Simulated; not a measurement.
NaCl (rock salt, Fm-3m) at seven volumes, DFT-LDA with PAW potentials, scaled uniformly. One row is withheld.

| V (Å³/atom) | P (GPa) | gap on the k-mesh (eV) |
|---|---|---|
| 18.559 | 3.78 | 5.52 |
| 19.171 | 2.29 | 5.36 |
| 19.782 | 1.05 | 5.21 |
| 20.394 | 0.00 | 5.08 |
| 21.006 | -0.89 | 4.95 |
| 21.618 | ? | ? |
| 22.230 | -2.26 | 4.73 |

### Question
Fit the shown pressures and predict the withheld one.

### Answer
P = (3/2)B₀(x^(7/2) − x^(5/2))[1 + (3/4)(B′ − 4)(x − 1)] with x = (V₀/V)^(2/3). Least squares on the six rows gives V₀ = 20.392 Å³/atom, B₀ = 32.1 GPa, B′ = 4.72. At V = 21.618, x = 0.9618 and P = -1.63 GPa. The run itself gave -1.63 GPa.

### Question
Do the same for the gap.

### Answer
A parabola in y = ln(V/V₀) gives E_g = 5.08 + (-4.3)y + (4)y² eV; at y = 0.0584 that is 4.84 eV. The run gave 4.84 eV.

The cell was relaxed with LDA under the symmetry of its start; phonons on a q-mesh show no instability.

Potentials: the earlier of the program's two PAW sets. The files were generated under PBE; for other functionals the program regenerates the frozen cores, and for LDA and PBEsol the local potential too.
